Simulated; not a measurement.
CuCl (zinc blende, F-43m) at seven volumes, plane-wave PAW r²SCAN, scaled uniformly. One row is withheld.

```
V (Å³/atom)  P (GPa)  gap on the k-mesh (eV)
-----------  -------  ----------------------
17.491             ?                       ?
18.068          4.10                    1.11
18.644          1.86                    1.03
19.221         -0.01                    0.96
19.798         -1.57                    0.90
20.374         -2.87                    0.85
20.951         -3.95                    0.80
```

Question: Fit the shown pressures and predict the withheld one.

Answer: P = (3/2)B₀(x^(7/2) − x^(5/2))[1 + (3/4)(B′ − 4)(x − 1)] with x = (V₀/V)^(2/3). Least squares on the six rows gives V₀ = 19.217 Å³/atom, B₀ = 56.9 GPa, B′ = 5.05. At V = 17.491, x = 1.0647 and P = 6.79 GPa. The run itself gave 6.80 GPa.

Question: Do the same for the gap.

Answer: A parabola in y = ln(V/V₀) gives E_g = 0.96 + (-2.2)y + (4)y² eV; at y = -0.0941 that is 1.20 eV. The run gave 1.19 eV.

The r²SCAN relaxation kept the symmetry of its start; phonons on a q-mesh show no instability. No spin polarisation was allowed.

Potentials: the earlier of the program's two PAW sets. The files were generated under PBE; for other functionals the program regenerates the frozen cores, and for LDA and PBEsol the local potential too.
